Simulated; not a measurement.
According to DFT-PBEsol with PAW potentials, BiPt in the NiAs type structure (P6_3/mmc) relaxes to a = 4.362 Å, c = 5.487 Å. Against the elements it lies at -0.27 eV/atom, with no fitted shifts.

Electronic character: metallic (no gap). Gap from PBEsol with spin–orbit coupling: none (metallic).

An equation-of-state fit gives a bulk modulus of 1220 kbar. The relaxed-ion elastic constants in GPa are C11 = 156, C12 = 109, C13 = 89.3, C33 = 226, C44 = 34.4. The elastic constants imply a Debye temperature near 177 K. The highest mode at Γ lies at 172 cm^-1.

The workflow started from a Materials Project entry (that database holds measured and hypothetical structures alike); the Crystallography Open Database files this formula in space group No. 194, but the cells were not matched. Its standing as an ambient phase is unchecked. The cell was relaxed with PBEsol under the symmetry of its start; of distortions, only those at the zone centre were tested. No spin polarisation was allowed. As this level gives no gap, shear constants depend on the k-mesh and smearing (Fermi–Dirac, 0.1 eV here). As this level gives no gap, phonon frequencies hold no LO–TO term and depend on the k-mesh and smearing (Fermi–Dirac, 0.1 eV here). Axis ratios of metals converge slowly with the k-mesh, so a and c are less sure than the volume. The references are the lowest solids computed at this level, not always the standard phases. Scalar-relativistic: spin–orbit coupling is off unless named, which matters more the heavier the elements.

Potentials: the later of the program's two PAW sets.
